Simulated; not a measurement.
**Notes on a calculation: AcC2 in the AlB2-type structure**

Level of theory: DFT, PBEsol, scalar-relativistic, no spin polarisation; plane waves to 600 eV with PAW datasets, 10×10×8 k-mesh, Gaussian smearing of 0.05 eV; PAW files: the program's generated set soft_2.

This is a trial structure made by placing the elements on a prototype's sites, so it needn't be the stable form.

The start:

```
CELL_PARAMETERS angstrom
3.96845 0.00000 0.00000
-1.98423 3.43678 0.00000
0.00000 0.00000 4.29689
ATOMIC_POSITIONS crystal
Ac 0.00000 0.00000 0.00000
C 0.33333 0.66667 0.50000
C 0.66667 0.33333 0.50000
```

The steps in volume:

```tsv
run	level	k-mesh	kind	V (Å³/atom)	P (GPa)	E − E(final) (meV/atom)	gap on the mesh (eV)
1	PBEsol	6×6×4	fixed cell	19.53	-20.6	–	metal
2	PBEsol	6×6×4	shape and atoms relaxed, volume fixed	19.53	-20.1	–	metal
3	PBEsol	6×6×4	shape and atoms relaxed, volume fixed	18.56	-18.3	–	metal
4	PBEsol	6×6×4	shape and atoms relaxed, volume fixed	17.63	-16.8	–	metal
5	PBEsol	6×6×4	shape and atoms relaxed, volume fixed	16.75	-14.1	–	metal
6	PBEsol	10×10×8	shape and atoms relaxed, volume fixed	16.75	-13.7	0.0	metal
```

At this volume the pressure is -13.7 GPa, so the search was stopped short, and this level's equilibrium lies at a smaller volume.

The final structure (symmetry read at 0.01 Å). Symmetry: P6/mmm, No. 191, hexagonal system. Conventional cell: a = 3.765 Å, b = 3.765 Å, c = 4.094 Å, α = 90.00°, β = 90.00°, γ = 120.00°. Ac (site symmetry 6/mmm) has 12 C at 2.99 Å as nearest neighbours. C (site symmetry -6m2) has 3 C at 2.17 Å as nearest neighbours. (Neighbours are counted to 15 % beyond the shortest distance.)

- At the final geometry the gap, band path included, is zero (metallic).
- The runs in the table took roughly 1.8 core-minutes.

**What lies behind the numbers.**

With 29 valence electrons in the calculation's cell and no magnetic order, the bands, two electrons each, can't all be full or empty: band theory demands a metal.

For elements this heavy, spin–orbit coupling would shift levels and gaps; it isn't included here. Spin polarisation wasn't tried.
